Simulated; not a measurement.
**Relaxation of ScZn**

Computed with DFT r2SCAN, scalar-relativistic, plane waves, PAW. Settings: 500 eV cutoff, 16×16×16 k-mesh, Gaussian smearing of 0.10 eV, no spin polarisation.

What was changed: biaxial strain in the a-b plane, c and atoms relaxed: -1.0 %.

Command:

```bash
dft run input.yaml --threads 1 --pin off --max-ram 2560MiB --backend cpu --events-out ev --progress --plain --runs-dir out
```

Input:

```yaml
crystal:
  lattice:
    - [3.2977711518, 0.0, 0.0]
    - [0.0, 3.2977711518, 0.0]
    - [0.0, 0.0, 3.3510684633]
  atoms:
    - { symbol: Sc, position: [0.0, 0.0, 0.0] }
    - { symbol: Zn, position: [0.5, 0.5, 0.5] }
basis:
  ecutwfc: 500
kpoints:
  mp_grid: { grid: [16, 16, 16] }
hamiltonian:
  xc: r2scan
scf:
  occupations: { method: gaussian, width: 0.1 }
output:
  forces: true
  stress: true
  eigenvalues: true
  write_density: true
  write_potential: true
  elf: true
  volumetric_format: npy
relax:
  adjacent_minimum: "off"
  f_tol: 0.008
  max_steps: 40
  cell: { stress_tol: 0.015, fix: [a, b, gamma] }
```

F is the free energy. Steps run on the plane waves of an earlier cell, but the last one, and at times one on the way, on a freshly chosen basis, so a repeated geometry can differ a little in energy. The held parts of the cell keep their stress, so P needn't end at zero.

Steps:

| step | F − F(1) (eV) | largest force component (eV/Å) | V (Å³/atom) | P (GPa) |
| --- | --- | --- | --- | --- |
| 1 | 0.0000 | 0.000 | 18.222 | 1.15 |
| 2 | -0.0001 | 0.000 | 18.328 | 0.65 |
| 3 | -0.0002 | 0.000 | 18.299 | 0.78 |
| 4 | -0.0002 | 0.000 | 18.299 | 0.79 |

Relaxed structure:

```xyz
2
Lattice="3.2978 0.0000 0.0000 0.0000 3.2978 0.0000 0.0000 0.0000 3.3653" Properties=species:S:1:pos:R:3 pbc="T T T"
Sc    0.0000    0.0000    0.0000
Zn    1.6489    1.6489    1.6826
```

The structure is tetragonal, space group P4/mmm (No. 123). The conventional cell has a = 3.298 Å, b = 3.298 Å, c = 3.365 Å, α = 90.00°, β = 90.00°, γ = 90.00°. Around Sc (site symmetry 4/mmm) lie 8 Zn at 2.88 Å and 6 Sc at 3.30 to 3.37 Å. Zn (site symmetry 4/mmm) has 8 Sc at 2.88 Å and 6 Zn at 3.30 to 3.37 Å as nearest neighbours.

The run converged. It took 2.3 min on 1 thread of Arm Neoverse V2, on a shared host, peak memory 0.63 GiB.